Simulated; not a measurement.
W$_{2}$NS$_{2}$:
```yaml
crystal:
  lattice:
    - [3.02387, 0.00000, 0.00000]
    - [-1.51193, 2.61875, 0.00000]
    - [0.00000, 0.00000, 39.00000]
  atoms:
    - { symbol: S, position: [0.33333, 0.66667, 0.42144] }
    - { symbol: W, position: [0.66667, 0.33333, 0.46295] }
    - { symbol: N, position: [0.00000, 0.00000, 0.50401] }
    - { symbol: W, position: [0.33333, 0.66667, 0.53669] }
    - { symbol: S, position: [0.00000, 0.00000, 0.57856] }
```
The layer is periodic in x and y and isolated along z.

Relaxed with PBE.

**Question.** All from PBE in a plane-wave PAW code, unless another level is named. Give the highest zone-centre frequency.

**Answer.** 543 cm^-1.

**Question.** Give the dynamical stability at Γ.

**Answer.** unstable, down to 38i cm⁻¹.

Space group P3m1 (M2XT2 MXene (mixed sites)-type). The layer was typed in or built on a layer type; whether it exists free-standing was not checked. The PBE relaxation kept the symmetry of its start. The workflow began spin-polarised and lost its moments. As this level gives no gap, phonon frequencies hold no LO–TO term and depend on the k-mesh and smearing (Fermi–Dirac, 0.1 eV here). Spin–orbit coupling is left out wherever it is not named.

Potentials: the later of the program's two PAW sets.
